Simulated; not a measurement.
Re2B (P4/nmm), relaxed and computed with several functionals (plane waves, PAW).

| functional | a (Å) | c (Å) | V (Å³/atom) | ΔH_f (eV/atom) | B₀ by P(V) fit (GPa) |
|---|---|---|---|---|---|
| PBEsol | 3.505 | 5.940 | 12.16 | 0.31 | 339 |
| r²SCAN | 3.515 | 5.962 | 12.28 | 0.32 | 332 |
| PBE | 3.538 | 5.975 | 12.47 | 0.33 | 316 |

Constructed cells (a structure type filled with these elements, in neither database checked): Re2B, P4/nmm (Re on 2a, Re on 2c, B on 2c). All cells were relaxed under the symmetry of their starts (and spin orders); stability against distortions was not tested throughout. Rows with no word on spin ran without spin polarisation. Spin–orbit coupling is left out wherever it is not named.

Potentials: the earlier of the program's two PAW sets. The files were generated under PBE; for other functionals the program regenerates the frozen cores, and for LDA and PBEsol the local potential too.

The program is a plane-wave DFT code.

Formation energies count from the lowest solids of the elements computed at the same level, not from gases.
